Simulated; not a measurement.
ZrN (rock salt)

```xyz
2
Lattice="0.0000 2.2974 2.2974 2.2974 0.0000 2.2974 2.2974 2.2974 0.0000" Properties=species:S:1:pos:R:3 pbc="T T T"
N      0.0000     0.0000     0.0000
Zr     2.2974     2.2974     2.2974
```

Scan: atom 2 (Zr, nearest neighbour N at 2.297 Å; its periodic images, 3.2 Å or more away, move with it) is displaced along Cartesian [110], direction (0.707, 0.707, 0.000) in Cartesian axes, by s. The other atoms stay.

Method: PBE (plane waves to 420 eV, PAW, scalar-relativistic). k mesh 14×14×14 (Γ-centred), Fermi-Dirac smearing 0.05 eV. Energies are smeared free energies. With partly filled bands, energies and forces of such displacements shift with the k mesh and the smearing. ZrN is run without spin polarisation. ZrN was relaxed with its symmetry unable to fall. ΔE is measured from the undisplaced structure. The last digit holds for this mesh only.

| s (Å) | ΔE (meV/cell) |
|---|---|
| -0.460 | withheld |
| -0.368 | 668.8 |
| -0.276 | 377.1 |
| -0.184 | 168.1 |
| -0.092 | 42.6 |
| 0.000 | 0.0 |
| 0.092 | 42.6 |
| 0.184 | 168.1 |
| 0.276 | 377.1 |
| 0.368 | 668.8 |
| 0.460 | withheld |

### Question
Fit an even polynomial form (powers 2, 4, 6) to the given rows and predict ΔE at s = 0.460.

### Answer
Least squares on the 9 given rows: ΔE = (4995)·s² + (-833.4)·s⁴ + (3056)·s⁶, in meV/cell with s in Å; root-mean-square residual 0.20 meV/cell. At 0.460 the fit gives 1048.6 meV/cell; the calculation gives 1027.4 meV/cell, so the extrapolation is off by 21.2 (+2.1 %). The quadratic term alone would give 1056.9 meV/cell.

(A displaced cell: forces are minus the slopes of the energy, force constants its curvatures, and phonons follow from these.)
